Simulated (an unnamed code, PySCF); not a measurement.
A molecule has these computed properties:

- orbital gap (HF/def2-TZVPD, PySCF; gas phase, geometry r2SCAN-D4/def2-SVP) = 10.71 eV
- atomisation energy (CCSD(T)/CBS(def2-TZVPP,def2-QZVPP) + [CCSDT(Q) - CCSD(T)]/def2-SVP, the unnamed code; electronic, to ground-state atoms. No spin-orbit coupling) = 102.6 kcal/mol
- highest occupied level (r2SCAN/def2-TZVPD, PySCF; gas phase, geometry r2SCAN-D4/def2-SVP) = -6.91 eV
- dipole moment (HF/def2-TZVPD, PySCF; gas phase, geometry r2SCAN-D4/def2-SVP) = 0.00 D
- highest occupied level (PBE/def2-TZVPD, PySCF; gas phase, geometry r2SCAN-D4/def2-SVP) = -6.63 eV
- mean static polarisability (r2SCAN/def2-TZVPD, PySCF; gas phase, geometry r2SCAN-D4/def2-SVP) = 110 bohr³
- mean static polarisability (PBE/def2-TZVPD, PySCF; gas phase, geometry r2SCAN-D4/def2-SVP) = 115 bohr³
- atomisation energy De (RI-MP2/CBS(def2-TZVPPD,def2-QZVPPD)+[CCSD(T)-MP2]/def2-TZVPPD, the unnamed code; geometry B3LYP-D3(BJ)/def2-TZVP (unnamed code). Frozen core, no spin-orbit coupling) = 422.7 kJ/mol
- dipole moment (r2SCAN/def2-TZVPD, PySCF; gas phase, geometry r2SCAN-D4/def2-SVP) = 0.00 D

Question: Which substance is it?
(A) CdClF (SMILES [F][Cd][Cl])
(B) CdI2 (SMILES [I][Cd][I])
(C) HgI+ (SMILES [I][Hg+])
(D) HCdCl (SMILES [Cl][CdH])

Answer: B, CdI2 (SMILES [I][Cd][I]). The others differ: HgI+ (SMILES [I][Hg+]) has mean static polarisability 57.0 bohr³ (PBE/def2-TZVPD, PySCF; gas phase, geometry B3LYP-D3(BJ)/def2-TZVP) and mean static polarisability 55.8 bohr³ (r2SCAN/def2-TZVPD, PySCF; gas phase, geometry r2SCAN-D4/def2-TZVP); CdClF (SMILES [F][Cd][Cl]) has mean static polarisability 44.9 bohr³ (PBE/def2-TZVPD, PySCF; gas phase, geometry B3LYP-D3(BJ)/def2-TZVP) and highest occupied level -7.80 eV (PBE/def2-TZVPD, PySCF; gas phase, geometry B3LYP-D3(BJ)/def2-TZVP); HCdCl (SMILES [Cl][CdH]) has dipole moment 2.54 D (HF/def2-TZVPD, PySCF; gas phase, geometry B3LYP-D3(BJ)/def2-TZVPD) and orbital gap 13.20 eV (HF/def2-TZVPD, PySCF; gas phase, geometry B3LYP-D3(BJ)/def2-TZVPD).
